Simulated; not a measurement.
AlRh (CsCl type, Pm-3m) under volume change, plane-wave PAW PBE, scaled uniformly.

| V (Å³/atom) | E − E(relaxed) (meV/atom) | P (GPa) |
|---|---|---|
| 12.296 | 79.4 | 22.82 |
| 12.702 | [?] | [?] |
| 13.107 | [?] | [?] |
| 13.512 | 0.0 | 0.00 |
| 13.918 | 7.0 | -5.39 |
| 14.323 | 26.6 | -9.95 |
| 14.728 | 56.8 | -13.80 |

Problem. Fill in the missing entries.

Solution. 
- 12.702, E − E(relaxed) (meV/atom): 33.2
- 12.702, P (GPa): 13.91
- 13.107, E − E(relaxed) (meV/atom): 7.8
- 13.107, P (GPa): 6.38

Problem. What does a third-order Birch–Murnaghan fit give for V₀, B₀ and B′?

Solution. V₀ = 13.51 Å³/atom, B₀ = 195 GPa, B′ = 4.6.

A made-up cell: these elements were put on the sites of a structure type; the Crystallography Open Database copy checked does not list it. Its standing as an ambient phase is unchecked. Symmetry was held in the PBE relaxation; whether a distortion lowers the energy is not shown. The run is not spin-polarised.

Potentials: the later of the program's two PAW sets.
